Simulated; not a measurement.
A starting guess for BAs:

```xyz
12
Lattice="5.7376 0.0000 0.0000 0.0000 5.7376 0.0000 0.0000 0.0000 5.7376" Properties=species:S:1:pos:R:3 pbc="T T T"
B      1.4344     0.0000     2.8688
B      2.8688     1.4344     0.0000
B      2.8688     4.3032     0.0000
B      4.3032     0.0000     2.8688
B      0.0000     2.8688     4.3032
B      0.0000     2.8688     1.4344
As     1.4344     2.8688     0.0000
As     0.0000     1.4344     2.8688
As     0.0000     4.3032     2.8688
As     4.3032     2.8688     0.0000
As     2.8688     0.0000     4.3032
As     2.8688     0.0000     1.4344
```

Question: What pressure does PBE (plane waves, PAW) find here?

Answer: 11.5 GPa.

Question: Cell and atoms are relaxed under the start's symmetry. What changes?

Answer: The volume grows by 10.0 % and the energy changes by -52 meV/atom; space group Pm-3n. Structure at the end of this first relaxation, on a coarse k-mesh:
```xyz
12
Lattice="5.9221 0.0000 0.0000 0.0000 5.9221 0.0000 0.0000 0.0000 5.9221" Properties=species:S:1:pos:R:3 pbc="T T T"
B      1.4805     0.0000     2.9610
B      2.9610     1.4805     0.0000
B      2.9610     4.4416     0.0000
B      4.4416     0.0000     2.9610
B      0.0000     2.9610     4.4416
B      0.0000     2.9610     1.4805
As     1.4805     2.9610     0.0000
As     0.0000     1.4805     2.9610
As     0.0000     4.4416     2.9610
As     4.4416     2.9610     0.0000
As     2.9610     0.0000     4.4416
As     2.9610     0.0000     1.4805
```

The start of the workflow was typed in or built on a structure type; neither database checked (COD, Materials Project) lists it. It is not the phase usual at ambient conditions (space group No. 216). Symmetry was held in the PBE relaxation; its stability against distortions is not shown here. Its formation energy is positive at this level, so the cell may be metastable or incomplete.

Potentials: the later of the program's two PAW sets.
